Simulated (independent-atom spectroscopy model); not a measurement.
## Angle-resolved photoemission from 1.1 nm Cu on InP

Model calculation of the angle-resolved photoelectron peak ratio of a uniform film on a substrate, with effective attenuation lengths from TPP-2M inelastic mean free paths (nominal band gaps) corrected for elastic scattering by the single-scattering albedo, Dirac-Hartree-Slater cross sections, magic-angle geometry in the dipole approximation. Angles are from the surface normal. Film Cu (8.82 g/cm³) on InP (4.81 g/cm³), photon energy 1486.7 eV, peaks Cu 2p3/2 (film) and In 3d5/2 (substrate).

Attenuation lengths: 0.747 nm for the film peak in the film, 1.26 nm for the substrate peak in the film and 1.98 nm in the substrate.

The ratio is R = R∞·[1 − exp(−d/(L_f cos θ))]/exp(−d/(L_s cos θ)), with L_f and L_s the first two lengths and R∞ = 2.019 the ratio of the bulk signals, which holds the third.

```tsv
emission angle (°)	film/substrate ratio
0	3.72
10	3.80
20	4.04
30	4.52
40	5.39
45	6.07
50	7.05
55	8.54
```
